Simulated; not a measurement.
**How far is this LiNbO₂ from the hull?**

Computed with an electronic-structure code, DFT PBE, scalar-relativistic, plane waves, PAW. Settings: cutoff 420 eV, Γ-centred meshes spaced at most about 0.3 Å⁻¹, and about 0.25 Å⁻¹ or finer for metals (2π included), Gaussian smearing. Cells run with spin keep no moment; the others have no spin polarisation.

Formation energies are uncorrected and refer to the elements' standard structures at the same level (O₂ as a molecule).

These are static total energies at zero pressure. Weakly bound directions are ill-defined at this level, which has no dispersion term (R3m), and this can change margins and order among such cells.

The competitors are the elements and 20 reference phases of this chemical system (from databases or known types, among them Li2NbO3, Li2O, Li3NbO4, Li5NbO5, Li8Nb2O9, LiNb3O8, LiNbO2, LiNbO3), relaxed at the same level; some compounds that the Crystallography Open Database lists (LiO3) aren't among them, so the margin is a lower bound.

The candidate was reached from: random cell.

```xyz
4
Lattice="1.7372 1.0030 5.6084 -1.7372 1.0030 5.6084 0.0000 -2.0060 5.6084" Properties=species:S:1:pos:R:3 pbc="T T T"
Li    0.0000    0.0000   14.7282
Nb    0.0000    0.0000    5.8313
O     0.0000    0.0000    0.2227
O     0.0000    0.0000    3.9664
```

**Question.** Is it stable, and against what?

**Answer.** Not the lowest form: another structure of the same formula lies lower. Its formation energy is -1.768 eV/atom. The lowest competing phase at this composition is this:

```
 phase         space group  source  share of atoms  ΔE_f (eV/atom)
LiNbO2  P6_3/mmc (No. 194)     COD          1.0000          -2.390
```

The candidate lies 0.62 eV/atom above this phase. Its margin to the true hull is at least that. The candidate matches no cell in the subsets of the Crystallography Open Database and the Materials Project at hand. A phase this far over the hull is unlikely to be made.
